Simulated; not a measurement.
## Tl3ICl2 under compression: one row to predict

It was reached by relaxing an invented guess, and it needn't be the stable form of this composition.

These are results of DFT PBE, scalar-relativistic, plane waves, PAW, not measurements. The final run on the 6-atom cell used 420 eV, a Γ-centred 6×6×4 mesh, 0.02 eV smearing and no spin polarisation.

```
Tl I Cl
1.0
     4.75160    0.00000    0.00000
    -2.37580    4.11500    0.00000
     0.00000    0.00000   11.66279
Tl I Cl
3 1 2
Direct
  0.33333 0.66667 0.30970
  0.66667 0.33333 0.69030
  0.00000 0.00000 0.00000
  0.00000 0.00000 0.50000
  0.33333 0.66667 0.84445
  0.66667 0.33333 0.15555
```

The cell was set to several volumes, with shape and atoms relaxed at each where symmetry leaves them free. Pressure is positive in compression, and energies count from the lowest row.

| row | V (Å³/atom) | P (GPa) | ΔE (meV/atom) | gap on mesh (eV) |
| --- | --- | --- | --- | --- |
| 1 | 33.446 | 2.86 | 35.8 | 1.84 |
| 2 | 34.586 | ? | ? | ? |
| 3 | 35.726 | 1.17 | 7.8 | 2.08 |
| 4 | 36.867 | 0.53 | 1.8 | 2.18 |
| 5 | 38.007 | 0.00 | 0.0 | 2.28 |
| 6 | 39.147 | -0.45 | 1.7 | 2.36 |
| 7 | 40.287 | -0.83 | 6.2 | 2.43 |
| 8 | 41.807 | -1.23 | 16.1 | 2.51 |

Question: Find B = −V·ΔP/ΔV from rows 4 and 6 and from rows 1 and 3, and from the two its slope B′ and its value B0 at zero pressure.

Answer: Rows 4 and 6 give −(36.867 + 39.147)/2 × (-0.45 − (0.53))/(39.147 − 36.867) = 16.3 GPa at a mean pressure of 0.04 GPa. Rows 1 and 3 give −(33.446 + 35.726)/2 × (1.17 − (2.86))/(35.726 − 33.446) = 25.6 GPa at a mean pressure of 2.01 GPa. So B′ = (25.6 − 16.3)/(2.01 − (0.04)) = 4.72 and B0 = 16.3 − 4.72 × (0.04) = 16.1 GPa. A third-order Birch–Murnaghan fit to all the energies gives B0 = 16.3 GPa and B′ = 5.0.

Question: Estimate the pressure and energy of row 2.

Answer: From row 5, V0 = 38.007 × (1 + (0.00)/16.1) = 38.007 Å³/atom. Murnaghan's form P = (B0/B′)·[(V0/V)^B′ − 1] gives (16.1/4.72) × [(38.007/34.586)^4.72 − 1] = 1.91 GPa; the computed pressure is 1.94 GPa, so the estimate is off by -0.03 GPa. The work of compression from row 3, with the mean of the two pressures, gives ΔE = 7.8 + (1.91 + 1.17)/2 × (35.726 − 34.586)/160.2 × 1000 = 18.8 meV/atom (1 eV/Å³ = 160.2 GPa); the computed value is 18.8 meV/atom.

Question: Fit the gap against pressure through the other rows and estimate it at the computed pressure of row 2.

Answer: Over the 7 rows the mean pressure is 0.2929 GPa and the mean gap is 2.240 eV. The sums of products of deviations are S_xx = 11.63 and S_xy = -1.907, so the slope is -1.907/11.63 = -0.164 (r = -1.00, rms misfit 0.02 eV). At 1.94 GPa the line gives 2.240 + (-0.164) × (1.94 − 0.2929) = 1.97 eV. The computed value is 1.97 eV, so the line is off by 0.00 eV, no more than the largest miss among the fitted rows (0.02 eV).

Spin–orbit coupling, which can matter for I and Tl, is left out. Kohn–Sham gaps at this level usually fall short of measured ones. The missing spin–orbit coupling can work the other way here. All volumes keep the k mesh of the relaxed cell. A later test with randomly moved atoms came back to the same energy, though modes that don't fit the test's cell weren't probed.

Timing: 9 of the runs behind this (inputs of 6 atoms; 1 unconverged or failed) lasted 63 s to 2.6 min of wall time each (median 75 s), on one thread of Intel Xeon at 2.5 GHz (Skylake/Cascade Lake). Among them: PBE cell relaxation, 63 s; PBE fixed-volume relaxation (7 runs), 64 to 87 s each. Launch command: `dft run input.yaml --threads 1 --pin off --max-ram 2560MiB --backend cpu --events-out ev --progress --plain --runs-dir out`. Each time covers all that its run computed. The hosts were shared with other jobs. The program was a development build.
